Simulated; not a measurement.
## Stability checks on a candidate for SiS2

It was reached by relaxing an invented guess, and it needn't be the stable form of this composition.

These are results of DFT PBE, scalar-relativistic, plane waves, PAW, not measurements. Cutoff 420 eV, Γ-centred 6×6×6 mesh (6-atom cell), Gaussian smearing of 0.02 eV, no spin polarisation.

```xyz
6
Lattice="-2.8279 2.8279 4.3522 2.8279 -2.8279 4.3522 2.8279 2.8279 -4.3522" Properties=species:S:1:pos:R:3 pbc="T T T"
Si    0.0000    2.8279    2.1761
Si    0.0000    0.0000    0.0000
S     1.4139    1.6205    3.2641
S     1.4139    1.2074   -1.0880
S     1.2074    4.2418    1.0880
S     1.6205   -1.4139    5.4402
```

Formation energies are uncorrected and refer to the elements' standard structures at the same level.

Problem. These tests were run: energy against the elements; phonons on a 2×2×2 q mesh; elastic tensor. What do they show?

Solution.

```
                       test                         result
energy against the elements                 −0.631 eV/atom
  phonons on a 2×2×2 q mesh  no imaginary mode on the mesh
             elastic tensor        least eigenvalue 15 GPa
```

It fails none of these tests. Whether a mixture of other phases lies lower isn't tested here.

The reference form of S is held partly by dispersion forces, which this level lacks. The run for the phonons used a 6×6×6 k mesh. The run for the elastic tensor used a 6×6×6 k mesh.

Wall time of the runs, where recorded: PBE single point (6 atoms), 3.5 s; PBE cell relaxation (2 runs, 6 atoms), 31 to 38 s each; PBE elastic-constant run (6 atoms), 10 min; PBE phonon run, 13 min. They ran on one thread of Arm Neoverse V2. The times give a sense of scale, and aren't a controlled comparison. The hosts were shared, so the times are rough. The program was a development build.
